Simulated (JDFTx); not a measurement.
System: TiAg(001) (P4/nmm bulk; lattice of mp-1017985, not re-optimised at this level), 1x1 cell of 6 atoms in 6 planes (Ti outermost, slab composition Ti4Ag2), area 8.43 Å² a face, 10.0 Å between the outermost planes in a cell 26.0 Å high; k mesh 8×8×1, Fermi width 0.01 Ha, no spin polarisation. Whether this polymorph is the ambient one wasn't checked. Neither spin polarisation nor a larger cell was tried.

Profiles through the double layer of this slab, charged, in linear PCM (GLSSA13), water, 1 M KF; PBE, GBRV ultrasoft potentials, plane waves to 20/100 Ha, a modified build of JDFTx. z is the height above the outermost atoms, φ the plane-averaged electrostatic potential energy of an electron (zero in the bulk liquid), ρ_b the bound charge of solvent and ions, s the cavity shape function (0 in the solid, 1 in the liquid).

```csv
z (Å),n (e/Å³),s,φ (eV),ρ_b (10⁻³ e/Å³)
1.02,0.0927,0.00,-3.258,0.00
1.49,0.0409,0.00,-0.804,-0.06
1.95,0.0205,0.00,0.081,0.42
2.41,0.0099,0.01,0.148,6.54
2.88,0.0046,0.16,0.074,6.15
3.34,0.0021,0.62,0.054,2.51
3.81,0.0009,0.95,0.046,1.04
4.27,0.0004,1.00,0.040,0.45
4.74,0.0002,1.00,0.034,0.21
5.20,0.0001,1.00,0.029,0.10
5.66,0.0000,1.00,0.025,0.05
6.13,0.0000,1.00,0.022,0.03
6.59,0.0000,1.00,0.019,0.02
7.06,0.0000,1.00,0.016,0.01
7.52,0.0000,1.00,0.014,0.01
```

Problem. Is the electrode positively or negatively charged, and roughly by how much?

Solution. Negatively: σ = -13.0 μC/cm² per face. The liquid's bound charge is of the opposite sign overall, and far from the surface φ decays with the screening length (3.0 Å).
